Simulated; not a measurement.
## Ta2CF2 as a free-standing sheet: computed properties

Ta$_{2}$CF$_{2}$:
```xyz
5
Lattice="3.2070 0.0000 0.0000 -1.6035 2.7773 0.0000 0.0000 0.0000 36.0000" Properties=species:S:1:pos:R:3 pbc="T T F"
F      0.0000     1.8516    15.5114
Ta     1.6035     0.9258    16.9121
C      0.0000     0.0000    18.0000
Ta     0.0000     1.8516    19.0879
F      1.6035     0.9258    20.4886
```
The layer is periodic in x and y and isolated along z.

Method: PBE (plane waves, PAW). Lattice and atoms are relaxed at this level; other levels are named.

Structure:

* **In-plane lattice**: a = 3.207 Å
* **Distance between the outermost nuclei**: 4.98 Å

Electronic structure:

* **Electronic character**: metallic
* **Work function**: 3.86 eV
* **Gap with spin–orbit coupling**: none

Phonons:

Highest zone-centre frequency: 22.81 THz
Dynamical stability at Γ: no clearly imaginary mode

Space group P-3m1 (M2XT2 MXene (fcc sites)-type). The layer was typed in or built on a layer type; whether it exists free-standing was not checked. Symmetry was held in the PBE relaxation. The run is not spin-polarised. As this level gives no gap, phonon frequencies hold no LO–TO term and depend on the k-mesh and smearing (Fermi–Dirac, 0.1 eV here). Spin–orbit coupling is left out wherever it is not named.

Potentials: the later of the program's two PAW sets.
